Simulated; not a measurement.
# LaLu4I10: frames of a relaxation, 1 La, 4 Lu on the 5 sites of La, cell and atoms relaxed

Level of theory: PBE, no spin polarisation, scalar-relativistic; plane waves to 420 eV (PAW set soft_2), k-mesh 4×4×4.

Positions in Å and forces in eV/Å; free energies count from the last frame, each frame in a plane-wave basis chosen at its own cell.

```
15
Lattice="-7.537 -3.768 0.000 -3.768 7.537 0.000 5.653 -1.884 -7.897" Properties=species:S:1:pos:R:3:forces:R:3 pbc="T T T" step=1 dE=0.141eV
Lu   -0.002   -0.011   -0.033   -0.049   -0.006    0.057
Lu   -7.516    3.742    0.047    0.014    0.115   -0.169
Lu   -3.756    3.794    0.005   -0.076    0.012   -0.040
La   -7.543   -0.006    0.024    0.041    0.053   -0.269
Lu   -3.805    0.008   -0.006    0.122   -0.059   -0.031
I    -5.654    1.887   -1.889    0.185    0.193    0.196
I    -1.882    1.888   -1.838   -0.206   -0.228   -0.098
I    -5.646   -1.869   -1.892    0.161   -0.176    0.147
I    -1.906   -1.891   -1.878    0.069    0.031    0.300
I    -1.861    5.680   -1.900   -0.267    0.087    0.207
I    -0.021   -0.020   -6.021    0.267    0.316   -0.036
I    -3.780   -3.762   -6.049   -0.182   -0.289    0.094
I    -3.735    3.803   -6.044    0.135   -0.330    0.007
I    -0.012    3.768   -6.012    0.065    0.005   -0.286
I    -3.765   -0.016   -6.015   -0.278    0.276   -0.080
```

```
15
Lattice="-7.530 -3.766 0.000 -3.765 7.532 0.000 5.648 -1.883 -8.023" Properties=species:S:1:pos:R:3:forces:R:3 pbc="T T T" step=4 dE=0.000eV
Lu   -0.026    0.004   -0.002   -0.002   -0.006    0.002
Lu   -7.505    3.768    0.000    0.001    0.003    0.000
Lu   -3.766    3.794   -0.001   -0.004    0.003    0.000
La   -7.532    0.002   -0.001    0.002    0.001    0.003
Lu   -3.765   -0.024   -0.001    0.001   -0.001    0.000
I    -5.622    1.946   -1.858    0.001    0.001    0.003
I    -1.910    1.825   -1.860   -0.001    0.000    0.007
I    -5.589   -1.907   -1.859    0.002   -0.003    0.004
I    -1.883   -1.881   -1.823   -0.001   -0.001   -0.004
I    -1.943    5.678   -1.859    0.000    0.001    0.003
I     0.025    0.062   -6.166    0.002    0.000   -0.005
I    -3.793   -3.824   -6.166    0.000    0.000   -0.007
I    -3.705    3.742   -6.166   -0.001   -0.001   -0.005
I     0.000    3.768   -6.201    0.000    0.001    0.003
I    -3.825    0.029   -6.166   -0.001    0.001   -0.004
```

Time and hardware: the PBE cell relaxation behind this (15 atoms in its input) took 8.6 min of wall time on 8 threads of Arm Neoverse V1, with a peak memory of 5.2 GiB. The command was `dft run input.yaml --threads 8 --pin off --max-ram 14336MiB --backend cpu --events-out ev --progress --plain --runs-dir out`. The host was shared, and the program was a development build.
